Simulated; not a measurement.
HfO2 (fluorite), relaxed and computed with several functionals (plane waves, PAW).

```csv
functional,a (Å),gap (eV),B₀ by P(V) fit (GPa)
HSE06,5.057,5.41,271
r²SCAN,___,___,___
LDA,5.002,3.66,282
PBE,5.098,3.75,246
```

Q: Some entries are withheld; supply them.

A: 
- r²SCAN, a (Å): 5.059
- r²SCAN, gap (eV): 4.30
- r²SCAN, B₀ by P(V) fit (GPa): 271

Not the usual ambient phase: HfO2, fluorite. Unstable at this level: HfO2, fluorite with r²SCAN; HfO2, fluorite with LDA. All cells were relaxed under the symmetry of their starts (and spin orders); stability against distortions was not tested throughout. Rows with no word on spin ran without spin polarisation. Spin–orbit coupling is left out wherever it is not named.

Potentials: the earlier of the program's two PAW sets. The files were generated under PBE; for other functionals the program regenerates the frozen cores, and for LDA and PBEsol the local potential too.

The program is a plane-wave DFT code.
